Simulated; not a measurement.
With DFT-PBE+D3(BJ) with PAW potentials, Co in the fcc (Cu type) structure (Fm-3m) relaxes to a = 3.487 Å. Co has 12 nearest neighbours from 2.47 Å (cuboctahedral).

Electronic character: metallic (no gap). The magnetic state found is ferromagnetic. The net moment is 1.63 μB per atom.

This is a known high-temperature phase of the composition, computed here at zero pressure and temperature. The PBE+D3(BJ) relaxation kept the symmetry of its start; whether a distortion lowers the energy is not shown. Spin order of the final state: ferromagnetic, chosen from 3 collinear starts compared on coarse meshes (ties went to the first, and starts can fall back to one state), not a proven ground state. The pairwise dispersion correction was not fitted to metals.

Potentials: the later of the program's two PAW sets.
